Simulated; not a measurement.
Settings compared: K2Si2Sn2O

input.yaml:

```yaml
crystal:
  lattice:
    - [2.726135, 4.721801, 0.0]
    - [-2.726135, 4.721801, 0.0]
    - [0.0, 0.0, 7.350395]
  atoms:
    - { symbol: Si, position: [0.0, 0.0, 0.28] }
    - { symbol: Si, position: [0.0, 0.0, 0.72] }
    - { symbol: O, position: [0.0, 0.0, 0.5] }
    - { symbol: K, position: [0.3333, 0.3334, 0.5] }
    - { symbol: K, position: [0.6667, 0.6666, 0.5] }
    - { symbol: Sn, position: [0.3333, 0.3334, 0.0] }
    - { symbol: Sn, position: [0.6667, 0.6666, 0.0] }
  symmetry: { tolerance: 0.0003 }
kpoints:
  mp_grid: { grid: [4, 4, 3], shift: [0, 0, 0] }
magnetization:
  spin_polarized: false
scf:
  occupations: { method: fermi_dirac }
hamiltonian:
  pseudopotentials: { kind: paw }
  xc: pbe
basis:
  ecutwfc: 420
output:
  forces: true
  stress: true
  eigenvalues: true
relax:
  max_steps: 40
  cell: {}
```

Launch command:

```bash
dft run input.yaml --threads 1 --pin off --max-ram 2560MiB --backend cpu --events-out ev --progress --plain --runs-dir out
```

Origin of the cell: a known structure type with other elements, at an estimated volume, so it need not be a known compound.

The smearing width isn't typed, so it takes its default of 0.1 eV.

Output of this run (shortened):

```
SCF iter   1: F=—  HF=-16960.719923 eV  Δρ=3.33e-3  dr2=5.91e-2
SCF iter   2: F=—  HF=-16960.716131 eV  Δρ=1.37e-3  dr2=1.59e-2
SCF iter   3: F=—  HF=-16960.715511 eV  Δρ=7.32e-4  dr2=3.82e-3
SCF iter   4: F=—  HF=-16960.714990 eV  Δρ=2.98e-4  dr2=8.63e-4
SCF iter   5: F=—  HF=-16960.714763 eV  Δρ=1.65e-4  dr2=8.05e-5
SCF iter   6: F=—  HF=-16960.715055 eV  Δρ=4.97e-5  dr2=8.78e-6
SCF iter   7: F=—  HF=-16960.715055 eV  Δρ=1.50e-5  dr2=1.15e-6
SCF iter   8: F=-16960.715055 eV  HF=-16960.715055 eV  Δρ=4.14e-6  dr2=5.38e-8
relax step   1: F+E_penalty+E_count = -16960.715055 eV  Δ(F+E_penalty+E_count) = +0.000e0 eV  max|allowed force component| = 3.953e0 eV/Å  Δτ_max = 0.0000 Å  P = +1.705 GPa  Ω = 189.232 Å³  ( […]
relax step   2: F+E_penalty+E_count = -16961.246252 eV  Δ(F+E_penalty+E_count) = -5.312e-1 eV  max|allowed force component| = 2.805e0 eV/Å  Δτ_max = 0.1230 Å  P = +1.216 GPa  Ω = 180.676 Å³ […]
relax step   3: F+E_penalty+E_count = -16961.668264 eV  Δ(F+E_penalty+E_count) = -4.220e-1 eV  max|allowed force component| = 1.433e0 eV/Å  Δτ_max = 0.1596 Å  P = +0.788 GPa  Ω = 171.034 Å³ […]
relax step   4: F+E_penalty+E_count = -16961.797084 eV  Δ(F+E_penalty+E_count) = -1.288e-1 eV  max|allowed force component| = 6.376e-1 eV/Å  Δτ_max = 0.0960 Å  P = +0.596 GPa  Ω = 165.666 Å³ […]
relax step   5: F+E_penalty+E_count = -16961.836813 eV  Δ(F+E_penalty+E_count) = -3.973e-2 eV  max|allowed force component| = 7.533e-3 eV/Å  Δτ_max = 0.0647 Å  P = -0.268 GPa  Ω = 165.035 Å³ […]
relax step   6: F+E_penalty+E_count = -16961.838971 eV  Δ(F+E_penalty+E_count) = -2.158e-3 eV  max|allowed force component| = 1.316e-3 eV/Å  Δτ_max = 0.0070 Å  P = +0.059 GPa  Ω = 163.304 Å³ […]
relax step   7: F+E_penalty+E_count = -16961.838837 eV  Δ(F+E_penalty+E_count) = +1.335e-4 eV  max|allowed force component| = 6.806e-3 eV/Å  Δτ_max = 0.0039 Å  P = -0.005 GPa  Ω = 163.638 Å³ […]
relax step   8: F+E_penalty+E_count = -16961.838922 eV  Δ(F+E_penalty+E_count) = -8.519e-5 eV  max|allowed force component| = 5.099e-4 eV/Å  Δτ_max = 0.0019 Å  P = +0.002 GPa  Ω = 163.575 Å³ […]
relax step   9: F+E_penalty+E_count = -16961.833596 eV  Δ(F+E_penalty+E_count) = +5.326e-3 eV  max|allowed force component| = 1.863e-4 eV/Å  Δτ_max = 0.0000 Å  P = -0.049 GPa  Ω = 163.575 Å³  stress off target by 7.19e-2 GPa […]
relax step  10: F+E_penalty+E_count = -16961.833765 eV  Δ(F+E_penalty+E_count) = -1.686e-4 eV  max|allowed force component| = 9.352e-5 eV/Å  Δτ_max = 0.0014 Å  P = -0.002 GPa  Ω = 163.335 Å³ […]
relax step  11: F+E_penalty+E_count = -16961.833642 eV  Δ(F+E_penalty+E_count) = +1.234e-4 eV  max|allowed force component| = 9.636e-5 eV/Å  Δτ_max = 0.0000 Å  P = -0.002 GPa  Ω = 163.335 Å³  stress off target by 3.32e-3 GPa […]
SCF 11 converged in 9 iterations: F = -16961.833642 eV  dr2 = 9.76e-15
basis re-selected at this cell: Δ(F+E_penalty+E_count) = +1.234e-4 eV, ΔP = -0.001 GPa vs the last step (what re-selecting the basis moved, of the pressure what is left beyond the Pulay corre […]
SCF converged after 9 iterations
Free energy (F): -16961.833642 eV
Harris-Foulkes:  -16961.833642 eV  (|F-HF|=3.64e-12)
Internal energy: -16961.735306 eV  (E = F + TS)
E sigma→0 (E₀):  -16961.784474 eV
Entropy (-TS):   -0.098336 eV (-14.048 meV/atom)
Fermi energy:    8.383555 eV
--- Per-component energies (eV) ---
  E_band       = -392.812626
  E_kinetic    = 1132.304845
  E_local      = -3584.160626  (includes V_loc(G=0)·N_el)
  E_nonlocal   = 59.533766
  E_hartree    = 1755.496993
  E_xc         = -1219.117611
  E_vxc        = -708.458213  (∫ρ·V_xc dr)
  E_paw        = -11015.413475  (= ΣΔE_a)
  E_vpaw       = -803.028805  (= ΣTr[D̂ρ^β])
  E_aug_tail   = 0.002418  (compensation charges beyond the density's cutoff)
  E_ewald      = -4090.381616
  E_smearing   = -0.098336  (= −TS)
  Σ components = -16961.833642   (vs F -16961.833642, Δ=0.00e0)
--- Forces (eV/Å), atoms counted from 1 ---
  atom   1  Si    -0.000000     0.000000     0.000096
  atom   2  Si     0.000000    -0.000000    -0.000096
  atom   3  O     -0.000000    -0.000000     0.000000
  atom   4  K     -0.000000    -0.000000     0.000000
  atom   5  K      0.000000     0.000000    -0.000000
  atom   6  Sn     0.000000    -0.000000    -0.000000
  atom   7  Sn    -0.000000     0.000000     0.000000
  max |Σ_I F_I| component: 2.89e-18 eV/Å
--- Stress (GPa, compression-positive) ---
       -0.001983      -0.000000      -0.000000
       -0.000000      -0.001983       0.000000
       -0.000000       0.000000      -0.003322
  P = ⅓ Tr σ = -0.0024 GPa (-0.024 kbar)
--- Relaxed structure (9 steps of the walk, 9 accepted, 2 SCFs on fresh bases) ---
  F+E_penalty+E_count = -16961.833642 eV   max|allowed force component| = 9.636e-5 eV/Å   (the final SCF, on the basis selected at the relaxed cell)
  cell:  # Å, volume = 163.3354 Å³
    - [2.687796, 4.655398, 6.361e-18]
    - [-2.687796, 4.655398, -6.361e-18]
    - [1.715e-17, 0.0, 6.526755]
  atoms:
    - { symbol: Si, position: [1.526e-18, -1.526e-18, 0.218823] }
    - { symbol: Si, position: [-1.526e-18, 1.526e-18, 0.781177] }
    - { symbol: O, position: [0.0, 0.0, 0.5] }
    - { symbol: K, position: [0.333333, 0.333333, 0.5] }
    - { symbol: K, position: [0.666667, 0.666667, 0.5] }
    - { symbol: Sn, position: [0.333333, 0.333333, 0.0] }
    - { symbol: Sn, position: [0.666667, 0.666667, 0.0] }
```

The same input was run again with these changes:

1. `scf.occupations.method` fermi_dirac → tetrahedron
2. `crystal.symmetry` { tolerance: 0.0003 } → { detect: false }; `basis.ecutwfc` 420 → "58.8 Ry"
3. `hamiltonian.xc` pbe → lda
4. `scf.convergence.dr2_threshold` default → 1.0e-16; `scf.max_iter` default → 50

```tsv
run	end	SCF iterations	volume (Å³/atom)	max force component (eV/Å)	moment (μB)	ΔE(σ→0) (meV/atom)
base	converged	76	23.33	0.000	–	0
1	converged	110	23.28	0.001	–	-11.85
2	cut by time	204	–	–	–	–
3	converged	68	21.08	0.001	–	–
4	converged	148	23.33	0.000	–	0.00
```

Energies are compared only where functional, datasets, charge and starting cell are the same.

Caveats of the base run: no spin, though holes on the anions or broken bonds may carry moments; the k mesh is coarse if the cell is a metal; the relaxation held the start's symmetry, so the end may be a saddle point.

Run 1: forces and stress under tetrahedra may miss the slope of the energy.

The base run ran for 36 s on 1 thread of Intel(R) Xeon(R) Platinum 8488C (Sapphire Rapids) (shared host), peak memory 0.5 GiB, from the program's own first density.
